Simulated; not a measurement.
**Structure search: one BeZnSe candidate**

These are results of DFT PBE, scalar-relativistic, plane waves, PAW, not measurements. Cutoff 420 eV, Gaussian smearing, Γ-centred meshes. Cell and atoms relax first on a coarse mesh, the cell is then made exact in the group found at 0.06 to 0.08 Å, and last on a converged mesh; the steps can't lower the symmetry of their start. No spin polarisation.

Recipe of this trial structure of BeZnSe: species swapped into a database cell of MnFeAs (P4/nmm, No. 129), with Zn on the Mn sites, Be on the Fe sites and Se on the As sites. The dimensions are guesses.

```cif
data_structure
_symmetry_space_group_name_H-M 'P 1'
_symmetry_Int_Tables_number 1
_cell_length_a 3.7952
_cell_length_b 3.7952
_cell_length_c 6.0785
_cell_angle_alpha 90.000
_cell_angle_beta 90.000
_cell_angle_gamma 90.000
_cell_volume 87.55
loop_
_atom_site_label
_atom_site_type_symbol
_atom_site_fract_x
_atom_site_fract_y
_atom_site_fract_z
_atom_site_occupancy
Be1 Be 0.00000 0.00000 0.00000 1
Be2 Be 0.50000 0.50000 0.00000 1
Zn1 Zn 0.00000 0.50000 0.32930 1
Zn2 Zn 0.50000 0.00000 0.67070 1
Se1 Se 0.00000 0.50000 0.74600 1
Se2 Se 0.50000 0.00000 0.25400 1
```

Formation energies are uncorrected and refer to the elements' standard structures at the same level.

Question: Which structure results?

Answer: The symmetry stays P4/nmm (No. 129). The volume per atom grows by 52.0 %, from 14.6 to 22.2 Å³. The shortest distance goes from 2.45 Å (Be–Se) to 2.26 Å (Be–Se). The ratio c/a of the conventional cell changes by a factor of 1.74. The end is written in a standard setting, so origin, axes and order of atoms can differ from the start's. Conventional cell: a = 3.628 Å, c = 10.111 Å. Be has 4 Se at 2.26 Å and 4 Be at 2.57 Å; Zn has 4 Zn at 2.57 Å; Se has 4 Be at 2.26 Å.

Space group P4/nmm:1 (No. 129). a = 3.628 Å, b = 3.628 Å, c = 10.111 Å, α = 90.00°, β = 90.00°, γ = 90.00°
| atom | site | symmetry | x | y | z |
| --- | --- | --- | --- | --- | --- |
| Be | 2a | -4m2 | 0.0000 | 0.0000 | 0.0000 |
| Zn | 2c | 4mm | 0.0000 | 0.5000 | 0.5007 |
| Se | 2c | 4mm | 0.0000 | 0.5000 | 0.8660 |

Question: Give its energy and gap.

Answer: The energy over the elements is −0.28 eV/atom and the gap on the 8×8×4 mesh of the 6-atom cell is 0 eV (a metal).

The last run used Gaussian smearing of 0.10 eV. No dispersion correction is applied, so the spacing and binding between layers, chains or molecules are poorly described. The reference form of Se is held partly by dispersion forces, which this level lacks. Symmetry constrained the relaxation, so the result can be a saddle point. Another cell of the same search, in Pca2_1, lies 48 meV/atom lower, so this cell isn't the stable form at this level.

Cost: 5 of the runs behind this (inputs of 6 to 12 atoms; 1 unconverged or failed) lasted 34 s to 3 min of wall time each (median 56 s), on 1 to 4 threads of Intel Xeon at 2.7 GHz. Launch command of the longest: `dft run input.yaml --threads 1 --pin off --max-ram 2560MiB --backend cpu --events-out ev --progress --plain --runs-dir out`. The hosts were shared, and the program was a development build.
